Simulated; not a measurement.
The computed numbers are results of PBEsol, scalar-relativistic (collinear spin) in a plane-wave PAW code at 420 eV, 8×8×8 k-mesh, Gaussian smearing of 0.05 eV; PAW files: the program's generated set soft_2.

The calculation on X3Te, where X is one element, gave:

```yaml
Space_group: Pm-3m (No. 221)
Conventional_cell: a = 4.513 Å, b = 4.513 Å, c = 4.513 Å, α = 90.00°, β = 90.00°, γ = 90.00°
Volume: 22.98 Å³/atom
Band_gap: zero (metallic)
Density_of_states_at_the_Fermi_level: 1.1 states/(eV·atom)
Magnetic_state: non-magnetic (the starting moments died out)
Site_spin_moments: none
f_electrons_orthogonalised_atomic_orbitals: X 1.89
Formation_energy_from_the_elements_0_K_uncorrected: -0.42 eV/atom
```

Sites: X on 3c, Te on 1a.

**Question.** Which element is X?
A. Ra
B. Th
C. Pa
D. Ac

**Answer.** C. X is Pa, so the compound is Pa3Te.

The chain of runs began from a structure of the Materials Project database, expanded in volume; all values here are this work's own. Such entries can be computed or ordered models and not known phases.

These numbers lack spin–orbit coupling. The starting moments died out; a magnetic state reached from other starts isn't excluded.

Cost: the run behind this (4 atoms in its input, 2 SCF iterations) needed 37 s of wall time on 4 threads (processor not recorded). The program was a development build.
